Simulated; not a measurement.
ScF$_{3}$:
```cif
data_F3Sc
_chemical_formula_sum 'Sc1 F3'
_space_group_name_H-M_alt 'Pm-3m'
_space_group_IT_number 221
_space_group_name_Hall '-P 4 2 3'
_cell_length_a 3.97267
_cell_length_b 3.97267
_cell_length_c 3.97267
_cell_angle_alpha 90.000
_cell_angle_beta 90.000
_cell_angle_gamma 90.000
loop_
_atom_site_label
_atom_site_type_symbol
_atom_site_symmetry_multiplicity
_atom_site_Wyckoff_symbol
_atom_site_fract_x
_atom_site_fract_y
_atom_site_fract_z
_atom_site_occupancy
Sc1 Sc 1 a 0.00000 0.00000 0.00000 1
F1 F 3 d 0.00000 0.00000 0.50000 1
```

Relaxed with LDA.

Q: Decompose the optical modes at the zone centre into irreducible representations, and say which are infrared and Raman allowed.

A: Point group m-3m: Γ_opt = 2T1u + T2u. Infrared: T1u. Raman: none.

Q: Assign frequencies (DFPT, plane-wave PAW LDA; without the LO–TO term).

A: T2u 124, T1u 188, T1u 487 cm⁻¹.

The first step of the workflow began from a Materials Project structure, measured or hypothetical; the Crystallography Open Database files this formula in space group No. 221, but the cells were not matched. Whether it is the stable phase at ambient conditions was not checked. Symmetry was held in the LDA relaxation; phonons on a q-mesh show weakly imaginary modes. The run is not spin-polarised.

Potentials: the earlier of the program's two PAW sets. The files were generated under PBE; for other functionals the program regenerates the frozen cores, and for LDA and PBEsol the local potential too.
